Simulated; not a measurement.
AlBW:
Space group Cmcm (No. 63); a = 3.1915 Å, b = 13.9165 Å, c = 3.1021 Å, α = β = γ = 90.00°

| atom | site | symmetry | x | y | z |
|---|---|---|---|---|---|
| W | 4c | m2m | 0.0000 | 0.0900 | 0.7500 |
| Al | 4c | m2m | 0.0000 | 0.6997 | 0.2500 |
| B | 4c | m2m | 0.0000 | 0.5343 | 0.2500 |
(The calculation used a cell of 6 atoms; values per cell refer to that cell.)

Relaxed at zero pressure with PBEsol (plane waves, PAW).

Task: The volume is raised by 3 % and shape and atoms relax at that volume. What pressure results, and how do the axes share the change?

Result: -6.6 GPa; a 0.9 %, b 1.2 %, c 0.8 %; the energy rises by 7 meV/atom.

Task: Give the new structure.

Result: 
Space group Cmcm (No. 63); a = 3.221 Å, b = 14.085 Å, c = 3.128 Å, α = 90.00°, β = 90.00°, γ = 90.00°

```
atom  site  symmetry       x       y       z
----  ----  --------  ------  ------  ------
W       4c       m2m  0.0000  0.0893  0.7500
Al      4c       m2m  0.0000  0.6988  0.2500
B       4c       m2m  0.0000  0.5339  0.2500
```

The phase is kept; no other phase was compared at this pressure.

The workflow started from an entry of the Crystallography Open Database (COD, 293 K). Whether it is the stable phase at ambient conditions was not checked. The cell was relaxed with PBEsol under the symmetry of its start; whether a distortion lowers the energy is not shown. The run is not spin-polarised. Scalar-relativistic: spin–orbit coupling is off unless named, which matters more the heavier the elements.

Potentials: the later of the program's two PAW sets.
